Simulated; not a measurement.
HClF: settings compared

The command:

```bash
dft run input.yaml --threads 1 --pin off --max-ram 2560MiB --backend cpu --events-out ev --progress --plain --runs-dir out
```

input.yaml:

```yaml
crystal:
  lattice:
    - [3.712772, 0.0, 0.0]
    - [0.0, 3.712772, 0.0]
    - [0.0, 0.0, 6.094065]
  atoms:
    - { symbol: Cl, position: [0.25, 0.25, 0.6491] }
    - { symbol: Cl, position: [0.75, 0.75, 0.3509] }
    - { symbol: F, position: [0.75, 0.25, 0.0] }
    - { symbol: F, position: [0.25, 0.75, 0.0] }
    - { symbol: H, position: [0.25, 0.25, 0.20445] }
    - { symbol: H, position: [0.75, 0.75, 0.79555] }
  symmetry: { tolerance: 0.0003 }
kpoints:
  mp_grid: { grid: [5, 5, 3], shift: [0, 0, 0] }
magnetization:
  spin_polarized: false
scf:
  occupations: { method: fermi_dirac }
hamiltonian:
  pseudopotentials: { kind: paw }
  xc: pbesol
basis:
  ecutwfc: 420
output:
  forces: true
  stress: true
  eigenvalues: true
```

Origin of the cell: a known structure type with other elements, at an estimated volume, so it need not be a known compound.

The smearing width isn't typed, so it takes its default of 0.1 eV.

Output of this run (shortened):

```
Pseudopotentials: kind: paw
Pseudopotential: Cl, paw, valence charge 7, recommended cutoff 420 eV (normal), Cl.paw
Pseudopotential: F, paw, valence charge 7, recommended cutoff 420 eV (normal), F.paw
Pseudopotential: H, paw, valence charge 1, recommended cutoff 420 eV (normal), H.paw
Functional definition: PBEsol
  exchange = pbesol_x
  correlation = pbesol_c
Crystal: 6 atoms, lattice volume = 84.005 Å³
Basis set: ecut = 420 eV, 1669 PW (Γ), exchange–correlation on 50×50×90 points (8 copies of the dense FFT grid, shifted against one another)
Bands: 21, of which v1, the nominal top of the filled ones, is band 15 counted from 1 (14 counted from 0)
Symmetry: 16 space group operations
Space group: P4/nmm (ITA 129), of the structure as read, at distance tolerance 1.3e-3 Å
k-points: 12 of 75
[… 7 lines left out …]
Initial density: superposition of atomic densities (neutral atoms: chi_scale 0, normalization atom), corrected by the library's trained network
Functional: x = pbesol(κ = 0.804, μ = 0.123457), c = pbesol(β = 0.046)
SCF iter   1: F=—  HF=-3743.719140 eV  Δρ=1.05e-2  dr2=6.89e-2
SCF iter   2: F=—  HF=-3743.716497 eV  Δρ=4.73e-3  dr2=1.92e-2
SCF iter   3: F=—  HF=-3743.716020 eV  Δρ=9.84e-4  dr2=1.23e-3
SCF iter   4: F=—  HF=-3743.715818 eV  Δρ=1.17e-4  dr2=1.52e-5
SCF iter   5: F=—  HF=-3743.715799 eV  Δρ=4.39e-5  dr2=4.25e-6
SCF iter   6: F=—  HF=-3743.715799 eV  Δρ=1.38e-5  dr2=3.69e-7
SCF iter   7: F=-3743.715799 eV  HF=-3743.715799 eV  Δρ=3.69e-6  dr2=1.92e-8
SCF 1 converged in 7 iterations: F = -3743.715799 eV  dr2 = 1.92e-8
SCF converged after 7 iterations
Free energy (F): -3743.715799 eV
Harris-Foulkes:  -3743.715799 eV  (|F-HF|=5.72e-9)
Internal energy: -3743.430811 eV  (E = F + TS)
E sigma→0 (E₀):  -3743.573305 eV
Entropy (-TS):   -0.284988 eV (-47.498 meV/atom)
Fermi energy:    0.378173 eV
--- Per-component energies (eV) ---
  E_band       = -158.312469
  E_kinetic    = 730.593505
  E_local      = -1797.099489  (includes V_loc(G=0)·N_el)
  E_nonlocal   = 207.424536
  E_hartree    = 637.060952
  E_xc         = -373.702169
  E_vxc        = -451.221948  (∫ρ·V_xc dr)
  E_paw        = -1667.441145  (= ΣΔE_a)
  E_vpaw       = -122.137198  (= ΣTr[D̂ρ^β])
  E_aug_tail   = 0.003311  (compensation charges beyond the density's cutoff)
  E_ewald      = -1480.512062
  E_core_change = 0.241749  (= ΣΔE_core)
  E_smearing   = -0.284988  (= −TS)
  Σ components = -3743.715799   (vs F -3743.715799, Δ=0.00e0)
--- Forces (eV/Å), atoms counted from 1 ---
  atom   1  Cl     0.000000     0.000000    -0.461402
  atom   2  Cl     0.000000     0.000000     0.461402
  atom   3  F      0.000000     0.000000     0.000000
  atom   4  F      0.000000     0.000000     0.000000
  atom   5  H      0.000000     0.000000    -1.075725
  atom   6  H      0.000000     0.000000     1.075725
  max |Σ_I F_I| component: 8.67e-19 eV/Å
--- Stress (GPa, compression-positive) ---
       -8.389817       0.000000       0.000000
        0.000000      -8.389817       0.000000
        0.000000       0.000000     -14.185630
  P = ⅓ Tr σ = -10.3218 GPa (-103.218 kbar)
```

The same input was run again with these changes:

1. `scf.n_extra_bands` default → 32; `scf.algorithm` default → direct_min; `hamiltonian.dispersion` default → d3bj
2. `scf.mixing.algorithm` default → anderson; `scf.mixing.beta` default → 0.9; `scf.mixing.preconditioner` default → kerker_dos
3. `basis.xc_grid` default → 1
4. `scf.eigensolver.kind` default → davidson; `basis.ecutrho_ratio` default → 4

| run | end | SCF iterations | P (GPa) | max force component (eV/Å) | moment (μB) | ΔE(σ→0) (meV/atom) |
| --- | --- | --- | --- | --- | --- | --- |
| base | converged | 7 | -10.32 | 1.076 | – | 0 |
| 1 | converged | 4 | -11.13 | 1.077 | – | – |
| 2 | converged | 11 | -10.32 | 1.076 | – | 0.00 |
| 3 | converged | 7 | -10.32 | 1.076 | – | -0.01 |
| 4 | converged | 8 | -10.32 | 1.076 | – | 0.00 |

Energies are compared only where functional, datasets, charge and starting cell are the same.

Caveats of the base run: no spin, though holes on the anions or broken bonds may carry moments; the k mesh is coarse if the cell is a metal.

The base run ran for 1.5 s on 1 thread of Arm Neoverse V1, on a shared host, peak memory 0.29 GiB, from the program's own first density.
